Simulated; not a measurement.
Task: ZrSiS in space group P4/nmm (No. 129; S on 2c, Si on 2a, Zr on 2c) is relaxed with PBEsol (plane waves, PAW). What lattice parameters of the conventional cell result?

Result: a = 3.519 Å, c = 8.029 Å.

Task: Give the free coordinates with the occupied sites.

Result: In one choice of origin and axes:

```tsv
atom	site	symmetry	x	y	z
S	2c	4mm	0.5000	0.0000	0.3795
Si	2a	-4m2	0.0000	0.0000	0.0000
Zr	2c	4mm	0.0000	0.5000	0.2710
```

Task: Is it a metal or does it have a gap at this level?

Result: No gap at this level.

The workflow started from an entry of the Crystallography Open Database (COD). Whether it is the stable phase at ambient conditions was not checked. Symmetry was held in the PBEsol relaxation; whether a distortion lowers the energy is not shown. No spin polarisation was allowed. Scalar-relativistic: spin–orbit coupling is off unless named, which matters more the heavier the elements.

Potentials: the later of the program's two PAW sets.
